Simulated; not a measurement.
The relaxed structure here is a generated cell of Si2Ni: the first start was made by placing the elements on the sites of a structure type, and the end was not matched to a known phase here, so it may be hypothetical. Known forms of Si2Ni include space group No. 225.

A relaxed structure of Si2Ni. Computed with PBEsol (plane waves to 420 eV, PAW, scalar-relativistic).

```cif
data_Ni2Si4
_chemical_formula_sum 'Si4 Ni2'
_space_group_name_H-M_alt 'P 1'
_space_group_IT_number 1
_cell_length_a 4.78682
_cell_length_b 4.78682
_cell_length_c 4.78682
_cell_angle_alpha 60.000
_cell_angle_beta 60.000
_cell_angle_gamma 60.000
loop_
_space_group_symop_operation_xyz
  'x, y, z'
loop_
_atom_site_label
_atom_site_type_symbol
_atom_site_fract_x
_atom_site_fract_y
_atom_site_fract_z
_atom_site_occupancy
Si1 Si 0.12500 0.12500 0.12500 1
Si2 Si 0.62500 0.12500 0.12500 1
Si3 Si 0.12500 0.62500 0.12500 1
Si4 Si 0.12500 0.12500 0.62500 1
Ni1 Ni 0.75000 0.75000 0.75000 1
Ni2 Ni 0.50000 0.50000 0.50000 1
```

Task: Find the space group and the Wyckoff positions (tolerance 0.01 Å).

Result: Space group Fd-3m, origin choice 1 (No. 227); a = b = c = 6.7696 Å, α = β = γ = 90.00°

| atom | site | symmetry | x | y | z |
|---|---|---|---|---|---|
| Si | 16d | .-3m | 0.6250 | 0.6250 | 0.6250 |
| Ni | 8a | -43m | 0.0000 | 0.0000 | 0.0000 |

This is the cubic Laves (MgCu2 type).

Task: Give the shortest distances between elements (the closest pairs, up to four, under 3.6 Å).

Result: Si–Si 2.39 Å; Ni–Si 2.81 Å; Ni–Ni 2.93 Å.

```yaml
volume_per_atom: 12.93 Å³
density: 4.92 g/cm³
band_gap: zero (metallic)
Density of states at the Fermi level: about 0.70 states/eV/atom (0.05 eV Fermi–Dirac broadening, 12×12×12 k-mesh)
magnetic_moment: zero (the starting moments vanished)
```

No spin polarisation in the result: the starting moments vanished. A magnetic state may lie lower.

The run could not lose the symmetry of its start, so the end can be a saddle point.

All atoms sit on sites fixed by symmetry, so only the cell could relax.
